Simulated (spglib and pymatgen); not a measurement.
Ca(AsRu)₂: one structure

```yaml
crystal:
  lattice:
    - [-2.09076, 2.09076, 5.20446]
    - [2.09076, -2.09076, 5.20446]
    - [2.09076, 2.09076, -5.20446]
  atoms:
    - { symbol: Ca, position: [0.00000, 0.00000, 0.00000] }
    - { symbol: As, position: [0.36594, 0.36594, 0.00000] }
    - { symbol: As, position: [0.63406, 0.63406, 0.00000] }
    - { symbol: Ru, position: [0.25000, 0.75000, 0.50000] }
    - { symbol: Ru, position: [0.75000, 0.25000, 0.50000] }
```

### Question
Give the reciprocal lattice vectors (with 2π) and the volume of the Brillouin zone.

### Answer
rows in 1/Å:
```
0.0000  1.5026  0.6036
1.5026  0.0000  0.6036
1.5026  1.5026  0.0000
```

Zone volume 2.726 Å⁻³.

### Question
How many irreducible k-points remain of a Γ-centred 16×16×16 mesh, with time reversal?

### Answer
349 of 4096.

The structure is the DFT-relaxed one (GGA, GGA+U or r2SCAN) of Materials Project entry mp-5610. Analysis: spglib and pymatgen, 0.01 Å.
